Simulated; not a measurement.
CsClF4: relaxation

The input file (plane waves):

```yaml
crystal:
  lattice:
    - [0.0, 6.751975, 0.0]
    - [5.477464, 0.0, 0.0]
    - [2.738732, 3.375988, -6.095177]
  atoms:
    - { symbol: Cs, position: [0.21714, 0.21714, 0.56572] }
    - { symbol: Cs, position: [0.78286, 0.78286, 0.43428] }
    - { symbol: Cl, position: [0.5, 0.0, 0.0] }
    - { symbol: Cl, position: [0.0, 0.5, 0.0] }
    - { symbol: F, position: [0.34482, 0.84482, 0.31036] }
    - { symbol: F, position: [0.65518, 0.15518, 0.68964] }
    - { symbol: F, position: [0.30439, 0.611, 0.778] }
    - { symbol: F, position: [0.91761, 0.611, 0.778] }
    - { symbol: F, position: [0.69561, 0.389, 0.222] }
    - { symbol: F, position: [0.08239, 0.389, 0.222] }
    - { symbol: F, position: [0.7777, 0.0, 0.0] }
    - { symbol: F, position: [0.2223, 0.0, 0.0] }
  symmetry: { tolerance: 0.0003 }
kpoints:
  mp_grid: { grid: [4, 4, 4], shift: [0, 0, 0] }
magnetization:
  spin_polarized: false
scf:
  occupations: { method: fermi_dirac, width: 0.0155 }
  lower_state_search: "off"
hamiltonian:
  pseudopotentials: { kind: paw }
  xc: r2scan
basis:
  ecutwfc: 500
  fft_grid_basis: typed
relax:
  max_steps: 80
  cell: { p_target: 0.0 }
output:
  forces: true
  stress: true
  eigenvalues: true
  bader: false
  populations: true
  elf: true
  write_potential: true
  volumetric_format: npy
  dos:
    e_range: [-12, 8]
    de: 0.05
    projected: { site_lists: { Cl: [Cl], Cs: [Cs], F: [F] } }
  write_density: true
checkpoint:
  read: saved_state
```

Launch command:

```bash
dft run input.yaml --threads 2 --pin off --max-ram 2560MiB --backend cpu --events-out ev --progress --plain --runs-dir out
```

Origin of the cell: a known structure type with other elements, at an estimated volume, so it need not be a known compound.

The saved state is a converged single point of the same cell.

Steps («new basis» is an SCF on plane waves selected anew at the same cell):

```json
{"step": "1", "ΔF (meV/atom)": "0.0", "max force component (eV/Å)": "1.011", "P (GPa)": "-3.05", "volume (Å³)": "225.42", "SCF iterations": "5", "step was": "accepted"}
{"step": "2", "ΔF (meV/atom)": "-14.4", "max force component (eV/Å)": "0.604", "P (GPa)": "-2.03", "volume (Å³)": "228.48", "SCF iterations": "7", "step was": "accepted"}
{"step": "3", "ΔF (meV/atom)": "-21.4", "max force component (eV/Å)": "0.163", "P (GPa)": "0.53", "volume (Å³)": "225.12", "SCF iterations": "8", "step was": "accepted"}
{"step": "4", "ΔF (meV/atom)": "-21.9", "max force component (eV/Å)": "0.020", "P (GPa)": "0.02", "volume (Å³)": "225.44", "SCF iterations": "6", "step was": "accepted"}
{"step": "5", "ΔF (meV/atom)": "-21.9", "max force component (eV/Å)": "0.002", "P (GPa)": "-0.01", "volume (Å³)": "225.92", "SCF iterations": "8", "step was": "accepted"}
{"step": "6", "ΔF (meV/atom)": "-21.9", "max force component (eV/Å)": "0.002", "P (GPa)": "-0.01", "volume (Å³)": "225.92", "SCF iterations": "5", "step was": "new basis"}
```

The starting structure.

Space group Immm (No. 71); the run's cell has a = 6.752 Å, b = 5.477 Å, c = 7.487 Å, α = 68.54°, β = 63.20°, γ = 90.00°. Shortest distances: Cl–F 1.88 Å, F–F 2.61 Å, Cs–F 2.95 Å.

The relaxed structure.

Space group Immm (No. 71); the run's cell has a = 6.797 Å, b = 5.543 Å, c = 7.429 Å, α = 68.09°, β = 62.78°, γ = 90.00°. Shortest distances: Cl–F 1.81 Å, F–F 2.53 Å, Cs–F 3.00 Å.

```
CELL_PARAMETERS angstrom
0.00000 6.79658 0.00000
5.54330 0.00000 0.00000
2.77165 3.39829 -5.99656
ATOMIC_POSITIONS crystal
Cs 0.21609 0.21609 0.56782
Cs 0.78391 0.78391 0.43218
Cl 0.50000 0.00000 0.00000
Cl 0.00000 0.50000 0.00000
F 0.34739 0.84739 0.30521
F 0.65261 0.15261 0.69479
F 0.29486 0.60844 0.78313
F 0.92201 0.60844 0.78313
F 0.70514 0.39156 0.21687
F 0.07799 0.39156 0.21687
F 0.76584 0.00000 0.00000
F 0.23416 0.00000 0.00000
```

```
Free energy lowered by                                                                 : 21.9 meV/atom
Volume change                                                                          : 0.22 %
Final pressure                                                                         : -0.01 GPa
Relaxation steps listed                                                                : 6
Formation energy (elements under the same functional, gases as molecules, uncorrected) : -1.556 eV/atom
```

Caveats: the relaxation held the start's symmetry, so the end may be a saddle point.

Time: 2.4 min on 2 threads of Arm Neoverse V1, on a shared host, peak memory 1.2 GiB, from a saved density.
